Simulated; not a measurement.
Consider the following.

Mn3RhN:
```xyz
5
Lattice="3.7056 0.0000 0.0000 0.0000 3.7056 0.0000 0.0000 0.0000 3.7056" Properties=species:S:1:pos:R:3 pbc="T T T"
Rh     0.0000     0.0000     0.0000
Mn     0.0000     1.8528     1.8528
Mn     1.8528     0.0000     1.8528
Mn     1.8528     1.8528     0.0000
N      1.8528     1.8528     1.8528
```

This is the PBEsol-relaxed structure.

Question: All from DFT-PBEsol with PAW potentials, unless another level is named. Give the electronic character.

Answer: metallic (no gap).

Question: Predict the density of states at the Fermi level.

Answer: 1.1 states/eV per atom (mean over ±0.08 eV).

Question: Predict the formation energy from the elements (no fitted shifts).

Answer: -0.20 eV/atom.

Question: Next, the gap with spin–orbit coupling?

Answer: none (metallic).

Space group Pm-3m (anti-perovskite). The workflow started from an entry of the Crystallography Open Database (COD). Whether it is the stable phase at ambient conditions was not checked. The PBEsol relaxation kept the symmetry of its start; whether a distortion lowers the energy is not shown. The workflow began spin-polarised and lost its moments. The volume moved by -17 % from the start of the relaxation. The volume fell by over 15 % from the filed cell, which may lack light atoms or belong to other conditions. The references are the lowest solids computed at this level, not always the standard phases (solids in place of the gases). Scalar-relativistic: spin–orbit coupling is off unless named, which matters more the heavier the elements.

Potentials: the later of the program's two PAW sets.
